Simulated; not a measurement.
BaH2 (P6_3/mmc) from a database structure, relaxed with r2SCAN, was run in a PAW code under altered settings. All numbers are computed, without spin polarisation but where a row says otherwise.

```
Ba H
1.0
     4.43652    0.00000    0.00000
    -2.21826    3.84214    0.00000
     0.00000    0.00000    6.00265
Ba H
2 4
Direct
  0.66667 0.33333 0.75000
  0.33333 0.66667 0.25000
  0.33333 0.66667 0.75000
  0.66667 0.33333 0.25000
  0.00000 0.00000 0.50000
  0.00000 0.00000 0.00000
```

The base run's other keys:
```yaml
kpoints:
  mp_grid: { grid: [6, 6, 2] }
hamiltonian:
  xc: hse06
scf:
  occupations: { method: fixed }
  n_extra_bands: 5
```

It takes 10 iterations with 2019 plane waves at 420 eV and 14 k points, and leaves a mean stress of -0.08 GPa. The gap over this mesh is 2.659 eV. It ran on 4 threads of Intel(R) Xeon(R) Processor @ 2.50GHz (Skylake/Cascade Lake), with other jobs on the host.

Outcomes, with energy and stress as changes against the base:
```tsv
setting	outcome	ΔF (meV/atom)	Δ mean stress (GPa)	gap on the mesh (eV)	iterations	wall time
PBE hybrid, exx coeff 0.3, omega 0.1 1/Å	converged	–	-0.1	3.209	12	46 s
PBE hybrid, exx coeff -0.2, unscreened	refused	–	–	–	–	0.11 s
kpoints.mp_grid.grid: [5, 5, 5]	converged	-3.9	-0.1	3.004	10	65 s
```
A dash marks a value that wasn't obtained or can't be compared. Stress is positive in compression. The base took 50 s. The base's mesh is coarse for a hybrid, so its own values aren't converged.

- PBE hybrid, exx coeff 0.3, omega 0.1 1/Å. That is 30 % exact exchange, screened with ω = 0.1 1/Å, against HSE06's 25 % screened at 0.208 1/Å. The mean stress moves by -0.1 GPa and the gap on the mesh by +0.549 eV (to 3.209). Totals of different functionals aren't comparable. The program warns that on this mesh the truncation of the exchange isn't bounded, so part of the change can be an error of the mesh.
- PBE hybrid, exx coeff -0.2, unscreened. The program doesn't start. Error: invalid value for `hamiltonian.xc.exx.coeff`: must be finite and in (0, 1]; got -0.2
- kpoints.mp_grid.grid: [5, 5, 5]. The free energy moves by -3.9 meV an atom, the mean stress by -0.1 GPa (single components by up to 0.5) and the gap on the mesh by +0.345 eV (to 3.004). The gap changes mostly because other points are sampled; a mesh that misses a band edge overestimates it. 

Spin-orbit coupling is left out.

The program warns that its thresholds are loose for a hybrid's stress.

The meshes of the hybrids are coarse, so their gaps aren't converged to the digits shown.
